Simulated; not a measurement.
CaO (rock salt)

```xyz
2
Lattice="0.0000 2.3835 2.3835 2.3835 0.0000 2.3835 2.3835 2.3835 0.0000" Properties=species:S:1:pos:R:3 pbc="T T T"
Ca     0.0000     0.0000     0.0000
O      2.3835     2.3835     2.3835
```

The slice is a {110} plane (indices of the conventional cell) through the point (0.000, 0.000, 0.000) (fractional), spanned by u = [100] and v = [1 -1 -1] in vectors of this cell: u (3.37 Å) and v (4.77 Å, at 90° to u). It covers one period; positions are fractions (u, v).

Computed with PBEsol (plane waves to 420 eV, PAW, scalar-relativistic). k mesh 12×12×12. Inside the PAW spheres the values are not all-electron values, and peaks at nuclei hang on which shells count as valence. CaO was relaxed with its symmetry unable to fall. The relaxation of CaO began in Cmce and ended in this group.

Question: Around which element is the density of the highest valence band (whole band, smooth part) largest on this plane?

Answer: O. Mean over a disc round each atom, of radius 0.45 times the shortest bond: O 0.256, Ca 0.017 e/Å³.

Question: What is the ELF at the midpoint of the shortest Ca–O line in this plane (2.38 Å)?

Answer: 0.10.

Question: What is the valence density on the shortest Ca–O line in this plane (2.38 Å), at its midpoint?

Answer: 0.27 e/Å³.

Question: Predict the map of the density of the lowest conduction band (whole band as if filled, smooth part) on the slice.

Answer: 
| v \ u | 0.00 | 0.13 | 0.26 | 0.39 | 0.52 | 0.65 | 0.78 | 0.91 |
|---|---|---|---|---|---|---|---|---|
| 0.94 | 0.012 | 0.197 | 0.146 | 0.072 | 0.061 | 0.085 | 0.192 | 0.123 |
| 0.84 | 0.004 | 0.116 | 0.113 | 0.089 | 0.084 | 0.094 | 0.125 | 0.076 |
| 0.75 | 0.004 | 0.030 | 0.065 | 0.087 | 0.094 | 0.081 | 0.055 | 0.017 |
| 0.66 | 0.030 | 0.021 | 0.036 | 0.070 | 0.083 | 0.059 | 0.027 | 0.024 |
| 0.56 | 0.107 | 0.078 | 0.021 | 0.046 | 0.060 | 0.035 | 0.027 | 0.103 |
| 0.47 | 0.072 | 0.095 | 0.020 | 0.041 | 0.055 | 0.030 | 0.031 | 0.108 |
| 0.38 | 0.063 | 0.032 | 0.029 | 0.062 | 0.076 | 0.050 | 0.023 | 0.046 |
| 0.28 | 0.006 | 0.022 | 0.054 | 0.083 | 0.092 | 0.074 | 0.043 | 0.014 |
| 0.19 | 0.003 | 0.072 | 0.094 | 0.090 | 0.089 | 0.091 | 0.094 | 0.044 |
| 0.09 | 0.011 | 0.210 | 0.144 | 0.078 | 0.069 | 0.090 | 0.188 | 0.141 |
| 0.00 | 0.008 | 0.111 | 0.133 | 0.064 | 0.054 | 0.077 | 0.165 | 0.045 |

Values: density of the lowest conduction band (whole band as if filled, smooth part) in e/Å³.
